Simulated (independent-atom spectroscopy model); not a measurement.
Calculated by the mixture rule from the Elam, Ravel and Sieber tables (narrow beam). Densities come from database cells, mostly DFT-relaxed, and some compounds are hypothetical. Photon energy 200 keV.

Question: Which material comes closest to a target of 0.33 for μ/ρ (cm²/g)?
A. TiBO₃ (3.762 g/cm³)
B. EuAl₂Se₄ (4.667 g/cm³)
C. Ce₇Pt₃ (9.769 g/cm³)
D. Pr₃AgGeS₇ (5.011 g/cm³)
E. As₂S₃ (3.105 g/cm³)

Answer: D. The values are TiBO₃ 0.1261; As₂S₃ 0.1556; EuAl₂Se₄ 0.2762; Pr₃AgGeS₇ 0.3280; Ce₇Pt₃ 0.6113.
